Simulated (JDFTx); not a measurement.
System: Pb(1 0 -1 1) (P6_3/mmc bulk; lattice of mp-20745, not re-optimised at this level), 1x1 cell of 8 atoms in 8 planes, area 23.29 Å² a face, 10.3 Å between the outermost planes in a cell 26.3 Å high; k mesh 6×6×1, Fermi width 0.01 Ha, no spin polarisation. This isn't the element's usual form at ambient conditions.

Computed with JDFTx (a modified build): PBE, GBRV ultrasoft potentials, plane waves to 20/100 Ha. Vacuum. The outer atoms relax from bulk positions, keeping the cell's symmetry; the lattice is not PBE's own optimum in this code, and that strain can shift the moves by a few hundredths of an ångström. Input:

```
lattice \
  6.5603542036 3.2801771018 0.0000000000 \
  0.0000000000 12.6777441881 0.0000000000 \
  0.0000000000 0.0000000000 49.6997970777
coords-type Lattice
ion Pb 0.2149689830 0.8200620330 -0.1958705160 1
ion Pb 0.8812891840 0.4874216320 -0.1107094220 0
ion Pb 0.6145532240 0.0208935520 -0.0936772040 0
ion Pb 0.2808734250 0.6882531500 -0.0085161090 0
ion Pb 0.0141374650 0.2217250700 0.0085161090 0
ion Pb 0.6804576660 0.8890846680 0.0936772040 0
ion Pb 0.4137217060 0.4225565880 0.1107094220 0
ion Pb 0.0800419070 0.0899161870 0.1958705160 1
ion-species pseudo/pb_pbe_v1.upf
elec-cutoff 20 100
elec-ex-corr gga-PBE
coulomb-interaction Slab 001
coulomb-truncation-embed 0 0 0
kpoint-folding 6 6 1
elec-smearing Fermi 0.01
lcao-params 10
elec-n-bands 72
electronic-scf nIterations 100 energyDiffThreshold 1e-07
ionic-minimize nIterations 10 energyDiffThreshold 1e-5 knormThreshold 4e-4
dump-name vac.$VAR
dump End State Ecomponents EigStats BandEigs Forces ElecDensity IonicPositions Fillings Kpoints Dtot
```

Task: How far do the free atoms of the upper face move along the normal, and how much energy is released?

Result: Pb (atom 8) -0.23 Å (positive: outward). The free energy falls by 0.132 eV per cell, 46 mJ/m².
